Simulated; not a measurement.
A relaxed structure of CdS. Calculation: PBE (plane waves to 420 eV, PAW, scalar-relativistic).

```cif
data_CdS
_chemical_formula_sum 'Cd1 S1'
_space_group_name_H-M_alt 'P 1'
_space_group_IT_number 1
_cell_length_a 3.88611
_cell_length_b 3.88611
_cell_length_c 3.88611
_cell_angle_alpha 60.000
_cell_angle_beta 60.000
_cell_angle_gamma 60.000
loop_
_space_group_symop_operation_xyz
  'x, y, z'
loop_
_atom_site_label
_atom_site_type_symbol
_atom_site_fract_x
_atom_site_fract_y
_atom_site_fract_z
_atom_site_occupancy
Cd1 Cd 0.50000 0.50000 0.50000 1
S1 S 0.00000 0.00000 0.00000 1
```

### Question
Find the space group and the Wyckoff positions (tolerance 0.01 Å).

### Answer
Space group Fm-3m (No. 225); a = b = c = 5.496 Å, α = β = γ = 90.00°

| atom | site | symmetry | x | y | z |
|---|---|---|---|---|---|
| Cd | 4b | m-3m | 0.5000 | 0.5000 | 0.5000 |
| S | 4a | m-3m | 0.0000 | 0.0000 | 0.0000 |

This is the rock salt type.

### Question
Give the shortest distances between elements (the closest pairs, up to four, under 3.6 Å).

### Answer
Cd–S 2.75 Å.

| Property | Value |
|---|---|
| Volume per atom | 20.75 Å³ |
| Density | 5.78 g/cm³ |

No spin polarisation in the result.

The run could not lose the symmetry of its start.

The relaxed structure has the type that CdS is known to take under pressure; here it was relaxed at zero pressure, from a generated start.
